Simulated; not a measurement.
The elements of this relaxed trial crystal are hidden behind letters.

```
lattice vectors (Å)
   0.0000    3.2164    3.2164
   3.2164    0.0000    3.2164
   3.2164    3.2164    0.0000
fractional positions
X 0.0000 0.0000 0.0000
Z 0.5000 0.5000 0.5000
```

The calculation used DFT PBE, scalar-relativistic, plane waves, PAW. Cutoff 420 eV, Γ-centred 6×6×4 mesh (6-atom cell), Gaussian smearing of 0.02 eV, no spin polarisation.

```
Space group                              : Fm-3m (No. 225)
Conventional cell                        : a = 6.433 Å
Volume per atom                          : 33.27 Å³
Density                                  : 3.34 g/cm³
Formation energy                         : −0.161 eV/atom
Gap on the 6×6×4 mesh of the 6-atom cell : 2.36 eV
```

Energies are uncorrected and count from the elements' standard states at the same level.

Question: X is an s-block element of period 6 and Z is an s-block element of period 1. Which elements are they?

Answer: X = Cs, Z = H, so the formula is CsH, here in the rock salt type. Density times volume gives a mean mass of 3.34 × 33.27/1.6605 = 66.9 u per atom, and this set has 67.0 u. Among the elements that the hints allow, noble gases aside, only these give it. Around Cs lie 6 H at 3.22 Å; H is surrounded by 6 Cs at 3.22 Å.

The end has R-3m (No. 166) at a tolerance of 0.01 Å; the cell shown is made exact in the group found at 0.02 Å. Kohn–Sham gaps at this level usually fall short of measured ones. A later test with randomly moved atoms came back to the same energy, though modes that don't fit the test's cell weren't probed.

Wall times with 6 atoms in the input, where recorded: PBE single point, 7.9 s; PBE cell relaxation, 81 s. They ran on one thread of Arm Neoverse N1. Launch command: `dft run input.yaml --threads 1 --pin off --max-ram 2560MiB --backend cpu --events-out ev --progress --plain --runs-dir out`. The times give a sense of scale, and aren't a controlled comparison. The hosts were shared, and the program was a development build.
